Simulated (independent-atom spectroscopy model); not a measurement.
Peak areas are calculated for a homogeneous solid (computed cross sections, dipole angular factors, TPP-2M paths, tabulated binding energies of the elements, no chemical shifts). The TPP-2M gap parameter is set to 0, which shortens the paths if the solid is an insulator. At this photon energy non-dipole terms are ignored and TPP-2M is extrapolated. Listed are full shells bound by more than 14 eV, with kinetic energy above 150 eV and area above 1 % of the strongest (a doublet is listed only if both partners pass the cuts on binding and kinetic energy, and then whole if its stronger partner passes 1 %); Auger lines and the 2s levels of N, O and F are left out, and shallow levels are bands in real solids. Conditions: photon energy 2984.3 eV, 90° between source and analyser; density 7.659 g/cm³.

**Question.** Every element of the compound shows at least one peak. Which elements are present, and in what ratio?

| binding energy (eV) | relative intensity |
| --- | --- |
| 17.0 | 2.7 |
| 19.8 | 1.4 |
| 29.2 | 2.5 |
| 29.8 | 1.7 |
| 37.8 | 1.6 |
| 66.2 | 4.6 |
| 68.0 | 2.4 |
| 109.0 | 21.9 |
| 110.8 | 5.0 |
| 120.8 | 16.7 |
| 124.9 | 8.8 |
| 180.1 | 14.2 |
| 206.5 | 16.6 |
| 223.2 | 8.6 |
| 291.0 | 7.9 |
| 852.7 | 31.2 |
| 870.0 | 16.3 |
| 883.8 | 61.3 |
| 902.4 | 43.4 |
| 1008.6 | 24.4 |
| 1187.0 | 54.7 |
| 1217.0 | 100.0 |
| 1248.1 | 52.1 |
| 1274.0 | 26.7 |
| 1414.6 | 55.3 |
| 1436.0 | 19.7 |

In this model the signal per atom, relative to the largest, is 1.00 for the peak at 883.8, 0.816 for the peak at 1217.0, 0.510 for the peak at 852.7.

**Answer.** CeNiGe₂. Assignments: 17.0 Ce 5p3/2, 19.8 Ce 5p1/2, 29.2 Ge 3d5/2, 29.8 Ge 3d3/2, 37.8 Ce 5s, 66.2 Ni 3p3/2, 68.0 Ni 3p1/2, 109.0 Ce 4d, 110.8 Ni 3s, 120.8 Ge 3p3/2, 124.9 Ge 3p1/2, 180.1 Ge 3s, 206.5 Ce 4p3/2, 223.2 Ce 4p1/2, 291.0 Ce 4s, 852.7 Ni 2p3/2, 870.0 Ni 2p1/2, 883.8 Ce 3d5/2, 902.4 Ce 3d3/2, 1008.6 Ni 2s, 1187.0 Ce 3p3/2, 1217.0 Ge 2p3/2, 1248.1 Ge 2p1/2, 1274.0 Ce 3p1/2, 1414.6 Ge 2s, 1436.0 Ce 3s. Intensity over signal per atom gives Ce 61.3/1.00 ≈ 61, Ge 100.0/0.816 ≈ 120, Ni 31.2/0.510 ≈ 61, in the ratio 1 : 2 : 1.
